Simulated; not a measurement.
Relaxed Ba (bcc, W type):

```xyz
2
Lattice="-5.0212 5.0212 5.0212 2.5106 -2.5106 2.5106 2.5106 2.5106 -2.5106" Properties=species:S:1:pos:R:3 pbc="T T T"
Ba     0.0000     0.0000     0.0000
Ba    -2.5106     2.5106     2.5106
```

In this cell atom 2 (Ba, nearest neighbour Ba at 4.348 Å; its periodic images, 4.3 Å or more away, move with it) is moved by u·(0.707, 0.707, 0.000) + v·(0.000, 0.000, 1.000); the rest is frozen.

Calculation: PBE (plane waves to 420 eV, PAW, scalar-relativistic). k mesh 11×11×11 (Γ-centred), Fermi-Dirac smearing 0.05 eV. Points where atoms come too close for the PAW data are left out (x in tables, blank in figures). With partly filled bands, energies and forces of such displacements shift with the k mesh and the smearing. Fu and Fv are the components of the force on the atom. Ba was relaxed with its symmetry unable to fall. The relaxation of Ba began in Cmcm and ended in this group.

```csv
Fv (eV/Å),u = -1.090,u = -0.545,u = 0.000,u = 0.545,u = 1.090
v = -1.090,x,?,?,0.60,0.30
v = -0.545,x,0.69,0.42,0.17,-0.18
v = 0.000,0.64,0.26,0.00,-0.26,-0.64
v = 0.545,0.18,-0.17,-0.42,-0.69,x
v = 1.090,-0.30,-0.60,?,?,x
```

Problem. What belongs in the gaps?

Solution. 
- v = -1.090, u = -0.545: 0.89
- v = -1.090, u = 0.000: 0.79
- v = 1.090, u = 0.000: -0.79
- v = 1.090, u = 0.545: -0.89

(For displaced atoms, the force is minus the slope of the energy, and its curvature is a force constant, which sets phonon frequencies.)
